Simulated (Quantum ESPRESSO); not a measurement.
Si7Ge, space group P-43m (No. 215):

```xyz
8
Lattice="5.5006 0.0000 0.0000 0.0000 5.5006 0.0000 0.0000 0.0000 5.5006" Properties=species:S:1:pos:R:3 pbc="T T T"
Ge     1.3751     4.1254     1.3751
Si    -0.0167     0.0167     2.7669
Si     1.3751     1.3751     4.1254
Si    -0.0167     2.7336    -0.0167
Si     4.1254     4.1254     4.1254
Si     2.7669     0.0167    -0.0167
Si     4.1254     1.3751     1.3751
Si     2.7669     2.7336     2.7669
```
The cell was made here from a computed Materials Project entry: one of 8 Si replaced by Ge, cell and atoms relaxed (PBE without dispersion, pw.x of a modified build of Quantum ESPRESSO, symmetry kept). The parent is Si in Fd-3m; whether this form has been observed was not checked. The swapped cell is a model, not a known phase. Stability against distortions was not tested.

```json
[
 {"site": "Ge", "Wyckoff letter": "b", "site symmetry": "-43m"},
 {"site": "Si1", "Wyckoff letter": "e", "site symmetry": "3m"},
 {"site": "Si2", "Wyckoff letter": "d", "site symmetry": "-42m"}
]
```

Cores are frozen. Against all-electron runs on small test molecules, this scheme's |Vzz| missed by −6 % on Si.

Where does symmetry force the field gradient to vanish or to be axial, and what does the PAW reconstruction of the field gradient on a scalar-relativistic PBE ground state (Quantum ESPRESSO, JTH datasets) give?


```csv
site,by symmetry,Vzz (a.u.),η_Q
Ge,vanishes (cubic site),0,–
Si1,"axial, η = 0 (an axis of order 3 or more)",0.059,0.00
Si2,"axial, η = 0 (an axis of order 3 or more)",under 0.02,–
```
